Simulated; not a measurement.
W (hcp (Mg type), P6_3/mmc) under volume change, DFT-PBEsol with PAW potentials, shape and atoms relaxed at each volume.

```json
[
 {"V (Å³/atom)": "14.595", "E − E(relaxed) (meV/atom)": "139.2", "P (GPa)": "33.54"},
 {"V (Å³/atom)": "15.076", "E − E(relaxed) (meV/atom)": "58.5", "P (GPa)": "20.55"},
 {"V (Å³/atom)": "15.557", "E − E(relaxed) (meV/atom)": "13.9", "P (GPa)": "9.48"},
 {"V (Å³/atom)": "16.038", "E − E(relaxed) (meV/atom)": "0.0", "P (GPa)": "0.01"},
 {"V (Å³/atom)": "16.519", "E − E(relaxed) (meV/atom)": "?", "P (GPa)": "?"},
 {"V (Å³/atom)": "17.000", "E − E(relaxed) (meV/atom)": "?", "P (GPa)": "?"},
 {"V (Å³/atom)": "17.481", "E − E(relaxed) (meV/atom)": "101.9", "P (GPa)": "-21.00"}
]
```

Q: What belongs in the gaps?

A: 
- 17.000, E − E(relaxed) (meV/atom): 47.5
- 17.000, P (GPa): -15.06
- 16.519, E − E(relaxed) (meV/atom): 12.5
- 16.519, P (GPa): -8.11

Q: What does a third-order Birch–Murnaghan fit give for V₀, B₀ and B′?

A: V₀ = 16.04 Å³/atom, B₀ = 292 GPa, B′ = 4.2.

The start of the workflow was typed in or built on a structure type; the Crystallography Open Database copy checked does not list it. It is not the phase usual at ambient conditions (space group No. 229). The cell was relaxed with PBEsol under the symmetry of its start; of distortions, only those at the zone centre were tested. The run is not spin-polarised. Spin–orbit coupling is left out wherever it is not named.

Potentials: the earlier of the program's two PAW sets. The files were generated under PBE; for other functionals the program regenerates the frozen cores, and for LDA and PBEsol the local potential too.
